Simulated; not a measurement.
Question: Formation energy from PBEsol minus that from r²SCAN (eV/atom), each on its own relaxed cell (plane waves, PAW; no spin–orbit coupling, no Hubbard U), over 13 phases of the class «sulfides, selenides and tellurides»: what sign and size do you expect?

Answer: Mean 0.06 eV/atom, median 0.12 eV/atom, mean absolute 0.13 eV/atom; eight in ten lie between -0.11 and 0.19 eV/atom, and 62 % are above zero.

Some cases that may be named, with their rank among the 13 from the lowest: TeMo, CsCl type -0.16 eV/atom (rank 1); TePt, CsCl type -0.12 eV/atom (rank 2); ZnS, NiAs type 0.12 eV/atom (rank 6); BeS, wurtzite 0.12 eV/atom (rank 7); MgS, rock salt 0.19 eV/atom (rank 13).

The phases are those computed here, not always the most stable of their formula and not a balanced benchmark, and neither functional is the truth. Pairs that end in unlike spin orders or unlike minima (c/a over 6 % apart, 30 % for weakly bound crystals), magnets with 4f shells, solids of gases and phases set aside for tests are left out.

Typed or built starts, not in the databases checked: TeMo, CsCl type; TePt, CsCl type; BeS, wurtzite; ZnS, NiAs type. Not the usual ambient phases: ZnS, NiAs type, and BeS, wurtzite (both are usually zinc blende or, for ZnS, also wurtzite); the CsCl-type cells of TeMo and TePt are hypothetical. All cells were relaxed under the symmetry of their starts (and spin orders); stability against distortions was not tested throughout. Named crystals with no word on spin ran without spin polarisation. Scalar-relativistic: spin–orbit coupling is off unless named, which matters more the heavier the elements.

Potentials: the earlier of the program's two PAW sets. The files were generated under PBE; for other functionals the program regenerates the frozen cores, and for LDA and PBEsol the local potential too.

The program is a plane-wave DFT code.

Formation energies count from the lowest solids of the elements computed at the same level, not from gases.
